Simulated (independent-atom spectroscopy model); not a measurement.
**Electron backscattering and penetration of Sr₂TaGaO₆**

Material: Sr₂TaGaO₆, density 7.063 g/cm³ (from a cell in the Crystallography Open Database). Simulated by single-scattering Monte Carlo in a thick homogeneous target (6000 tracks per energy, so values carry statistical noise): Dirac partial-wave elastic cross sections of free atoms and continuous slowing down by the Joy-Luo formula, without straggling or secondary electrons. Tracks are followed down to 3 % of the beam energy or 100 eV, whichever is larger.

Beam tilt 60° from the normal.

```
beam (keV)  backscatter coefficient  mean exit energy / beam energy  depth holding 99 % of tracks (nm)  median deposition depth (nm)  radius holding 90 % of exits (nm)
         3                     0.50                            0.74                                 62                            14                                 37
        10                     0.53                            0.78                                390                            99                                240
        25                     0.53                            0.79                               1700                           440                               1000
```

Run: 0.93 s of CPU time on 1 thread of Intel(R) Xeon(R) Processor @ 2.60GHz (shared host), peak memory 0.87 GiB.
